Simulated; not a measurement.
VN:
```
CELL_PARAMETERS angstrom
      0.00000     2.05202     2.05202
      2.05202     0.00000     2.05202
      2.05202     2.05202     0.00000
ATOMIC_POSITIONS crystal
  V  0.50000 0.50000 0.50000
  N  0.00000 0.00000 0.00000
```
The run is spin-polarised; directions of the spins, atom by atom: ↓ 0.

Relaxed with r²SCAN in a plane-wave PAW code. Indices refer to the conventional cell of Fm-3m, a = 4.104 Å, b = 4.104 Å, c = 4.104 Å, α = 90.00°, β = 90.00°, γ = 90.00°.

Simulate the powder diffraction pattern (Cu Kα1, λ = 1.54056 Å; lines above 1 %) up to 2θ = 90°.

Simulated powder pattern, Cu Kα1, λ = 1.54056 Å (kinematic, ideal powder, no thermal factors, no anomalous dispersion; the 30 strongest lines at most, above 1 %, up to 2θ = 90°):

```json
[
 {"2θ (°)": "37.94", "d (Å)": "2.369", "I/Imax (%)": "73", "hkl": "(111)"},
 {"2θ (°)": "44.10", "d (Å)": "2.052", "I/Imax (%)": "100", "hkl": "(200)"},
 {"2θ (°)": "64.13", "d (Å)": "1.451", "I/Imax (%)": "55", "hkl": "(220)"},
 {"2θ (°)": "77.00", "d (Å)": "1.237", "I/Imax (%)": "26", "hkl": "(311)"},
 {"2θ (°)": "81.11", "d (Å)": "1.185", "I/Imax (%)": "17", "hkl": "(222)"}
]
```

The r²SCAN relaxation kept the symmetry of its start. Spin order of the final state: ferromagnetic, the only order run, not a proven ground state. The moment is weak (0.35 μB per cell) and a product of r²SCAN: real VN is a Pauli paramagnet that superconducts at low temperature. The cell computed holds one magnetic atom, so no antiferromagnetic order was within reach. Other orbital occupations within this spin state were not tried. No Hubbard U is applied.

Potentials: the earlier of the program's two PAW sets. The files were generated under PBE; for other functionals the program regenerates the frozen cores, and for LDA and PBEsol the local potential too.
